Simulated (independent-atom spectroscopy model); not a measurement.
Photoelectron survey of Sc₇CBr₁₂

Material: Sc₇CBr₁₂, density 4.206 g/cm³ (from a DFT-relaxed cell). Simulated without chemical shifts from Dirac-Slater cross sections, dipole angular factors and TPP-2M paths; analyser transmission is flat. The TPP-2M gap parameter is set to 0, which shortens the paths if the solid is an insulator. Listed are full shells bound by more than 14 eV, with kinetic energy above 150 eV and area above 1 % of the strongest (a doublet is listed only if both partners pass the cuts on binding and kinetic energy, and then whole if its stronger partner passes 1 %); Auger lines and the 2s levels of N, O and F are left out, and shallow levels are bands in real solids.

Conditions: photon energy 1486.7 eV, 45° between source and analyser.

Peaks as binding energy (eV) (assignment, relative intensity): 27.0 (Br 4s, 5.7), 28.3 (Sc 3p, 12.9), 51.1 (Sc 3s, 7.3), 69.0 (Br 3d5/2, 58.0), 70.0 (Br 3d3/2, 39.8), 182.0 (Br 3p3/2, 100.0), 189.0 (Br 3p1/2, 51.8), 257.0 (Br 3s, 42.0), 284.2 (C 1s, 2.2), 398.7 (Sc 2p3/2, 65.4), 403.6 (Sc 2p1/2, 33.6), 498.0 (Sc 2s, 39.4).

**Question.** How do the shares of the listed intensity compare with the atomic fractions?

**Answer.** Br: 64.9 % of the intensity, 60.0 % of the atoms; Sc: 34.6 % of the intensity, 35.0 % of the atoms; C: 0.5 % of the intensity, 5.0 % of the atoms. Subshell cross sections and mean free paths differ from peak to peak.
